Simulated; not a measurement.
input.yaml:

```yaml
crystal:
  lattice:
    - [5.4904517541, 0.0, 0.0]
    - [-2.745225877, 4.7548706973, 0.0]
    - [0.0, 0.0, 7.6523455781]
  atoms:
    - { symbol: Ra, position: [0.0, 0.0, 0.0] }
    - { symbol: Ra, position: [0.0, 0.0, 0.5] }
    - { symbol: Se, position: [0.3333333333, 0.6666666667, 0.25] }
    - { symbol: Se, position: [0.6666666667, 0.3333333333, 0.75] }
basis:
  ecutwfc: 600
  ecutrho_ratio: 5
kpoints:
  mp_grid: { grid: [4, 4, 4] }
hamiltonian:
  xc: pbesol
scf:
  occupations: { method: gaussian, width: 0.05 }
output:
  forces: true
  stress: true
  eigenvalues: true
relax:
  f_tol: 0.04
  max_steps: 40
  cell: { stress_tol: 0.4, fix: [volume] }
```

Launched as:
```sh
dft run input.yaml --threads 4 --pin off --max-ram 4096MiB --backend cpu --events-out ev --progress --plain --runs-dir out
```

This is a trial structure: the heavier alkaline earths' oxides and chalcogenides take the rock-salt structure.

Q: Predict the main results.

A: Energy lowered by 201.0 meV/atom, pressure -5.2 GPa, gap on the mesh 1.50 eV (PBEsol, scalar-relativistic).

Q: About how long does the run take on 4 threads of AMD EPYC 7R43 64-Core Processor (Zen 3), with other jobs on the host, and how much memory does it need?

A: About 23 s, with a peak of 1.1 GiB.

The output:

```
Pseudopotentials: kind: paw
Pseudopotential: Ra, paw, valence charge 20, recommended cutoff 540 eV (normal), Ra.paw
Pseudopotential: Se, paw, valence charge 16, recommended cutoff 420 eV (normal), Se.paw
Crystal: 4 atoms, lattice volume = 199.775 Å³
Basis set: ecut = 600 eV, 6631 PW (Γ), exchange–correlation on 100×100×144 points (8 copies of the dense FFT grid, shifted against one another)
Bands: 44, of which v1, the nominal top of the filled ones, is band 36 counted from 1 (35 counted from 0)
Symmetry: 24 space group operations
Space group: P63/mmc (ITA 194), of the structure as read, at distance tolerance 5.8e-5 Å
k-points: 12 of 64
Initial density: superposition of atomic densities (chi_scale 0.1, normalization cell, long waves kept (reshape's long-wave potential 0.00 eV rms))
Initial wavefunctions: pseudopotential atomic-orbital guess
Functional: x = pbesol(κ = 0.804, μ = 0.12346), c = pbesol(β = 0.046)
```

SCF trace (energy estimate counted from the last row; the run made several SCF loops, for ionic steps, more bands or searches for a lower state, numbered loop.iteration):
```tsv
iteration	ΔE (eV)	density residual (eV)
1.1	-5.664	2.48e1
1.2	0.125	1.98e0
1.3	0.818	8.83e-2
1.4	0.812	1.52e-2
1.5	0.806	1.44e-3
1.6	0.804	1.14e-4
1.7	0.804	5.84e-6
1.8	0.804	4.27e-7
1.9	0.804	6.25e-8
2.1	0.360	1.03e-2
2.2	0.361	3.31e-3
2.3	0.360	1.83e-4
2.4	0.360	3.59e-5
…	…	…
5.4	4.5e-05	6.62e-7
5.5	1.0e-06	6.50e-8
5.6	0.000	1.47e-8
5.7	0.000	6.03e-10
```

```
SCF converged after 7 iterations
Free energy (F): -41225.554349 eV
E sigma→0 (E₀):  -41225.554349 eV
Fermi energy:    5.803509 eV
--- Forces (eV/Å), atoms counted from 1 ---
  atom   1  Ra     0.00000000     0.00000000     0.00000000
  atom   2  Ra     0.00000000     0.00000000     0.00000000
  atom   3  Se     0.00000000     0.00000000     0.00000000
  atom   4  Se     0.00000000     0.00000000     0.00000000
--- Stress (GPa, compression-positive) ---
       -5.209914       0.000000       0.000000
        0.000000      -5.209914       0.000000
        0.000000       0.000000      -5.096810
  P = ⅓ Tr σ = -5.1722 GPa (-51.722 kbar)
--- Relaxed structure (4 steps of the walk, 4 accepted, 1 SCFs on fresh bases) ---
  F+E_penalty+E_count = -41225.55434881 eV   max|allowed force component| = 8.493e-19 eV/Å   (the final SCF, on the basis selected at the relaxed cell)
  cell:  # Å, volume = 199.7751 Å³
    - [5.11402, 0.00000, 0.0]
    - [-2.55701, 4.42887, 0.0]
    - [0.0, 0.0, 8.82036]
  atoms:
    - { symbol: Ra, position: [0.00000, 0.00000, 0.0] }
    - { symbol: Ra, position: [0.00000, 0.00000, 0.5] }
    - { symbol: Se, position: [0.33333, 0.66667, 0.25] }
    - { symbol: Se, position: [0.66667, 0.33333, 0.75] }
```

Semilocal functionals underestimate band gaps, commonly by a third or more. No spin–orbit coupling, a notable omission for heavy elements.
